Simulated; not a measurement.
Li2GaCu3:
```
Li2GaCu3
1.0
    2.46387     1.42251     3.95150
   -2.46387     1.42251     3.95150
    0.00000    -2.84503     3.95150
Li Ga Cu
2 1 3
Cartesian
  0.00000   0.00000   7.40012
  0.00000   0.00000   4.45438
  0.00000   0.00000   0.00000
 -1.23193   0.71126   1.97575
  0.00000  -1.42251   1.97575
  1.23193   0.71126   1.97575
```

Relaxed with r²SCAN. Special points in fractions of this cell's reciprocal vectors: Γ (0.000, 0.000, 0.000); T (0.500, 0.500, 0.500); H2 (0.747, 0.253, 0.500); H0 (0.500, -0.253, 0.253); L (0.500, 0.000, 0.000); S0 (0.377, -0.377, 0.000); S2 (0.623, 0.000, 0.377); F (0.500, 0.000, 0.500).

Question: List the band energies nearest the Fermi level at these points for DFT-r²SCAN with PAW potentials.

Answer: In eV from the Fermi level; about four levels below and three above (degenerate sets whole), none deeper than 8.9 eV; points with the same levels are listed once.

```json
[
 {"k": "Γ", "below": "-1.62 -1.53 -0.46 -0.46", "above": "0.91 2.33 3.49 3.49"},
 {"k": "T", "below": "-2.35 -2.35 -1.62 -0.56", "above": "0.59 0.59 1.22 1.22"},
 {"k": "H2", "below": "-2.52 -2.40 -1.93 -1.60", "above": "1.88 2.18 3.94"},
 {"k": "L", "below": "-2.43 -2.36 -0.60 -0.01", "above": "0.69 1.27 1.79"},
 {"k": "S0", "below": "-2.46 -1.76 -1.00 -0.22", "above": "2.59 5.08 5.43"},
 {"k": "F", "below": "-2.35 -1.45 -0.48 -0.22", "above": "0.13 7.36 7.92"}
]
```

Space group R-3m. The first step of the workflow began from a Materials Project structure, measured or hypothetical; the Crystallography Open Database copy checked does not list it. With Ga and Cu taken as one species the cell has the higher symmetry Fd-3m, so it may be an ordered model of a mixed-site phase. Whether it is the stable phase at ambient conditions was not checked. The cell was relaxed with r²SCAN under the symmetry of its start; whether a distortion lowers the energy is not shown. No spin polarisation was allowed. Spin–orbit coupling is left out wherever it is not named.

Potentials: the later of the program's two PAW sets.
